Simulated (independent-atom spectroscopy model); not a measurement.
## ClF₅: X-ray fluorescence

Material: ClF₅, density 2.619 g/cm³ (from a DFT-relaxed cell). Simulated primary fluorescence of a thick homogeneous sample (Sherman equation, xraylib cascade cross sections); no secondary enhancement or detector response. Only a fixed set of main lines is modelled (Kα, Kβ; from Sc Lℓ, Lη, Lα, Lβ1-4,6,15, Lγ1-3; from Gd Mα and Mβ, which are rough), and Siegbahn partners within 80 eV are merged at their weighted mean. Lines under 1 keV or 0.3 % are left out.

Input settings:

```yaml
task: "xrf"
elements: ["Cl", "F"]
counts: [1, 5]
density: 2.619   # g/cm^3
photon_energy: 15.0   # keV
incidence_angle: 45   # deg
take_off_angle: 45   # deg
```

Conditions: 15 keV photons, incidence 45°, take-off 45° from the surface.

```
energy (keV)  assignment  relative intensity  depth (μm)
       2.622    Cl Kα1,2               100.0         7.2
       2.816    Cl Kβ1,3                 9.8         8.8
```

The depth is the 1/e sampling depth of each line in this geometry.

No peak is listed for F: its lines are not excited, lie outside the range or fall under the cut.
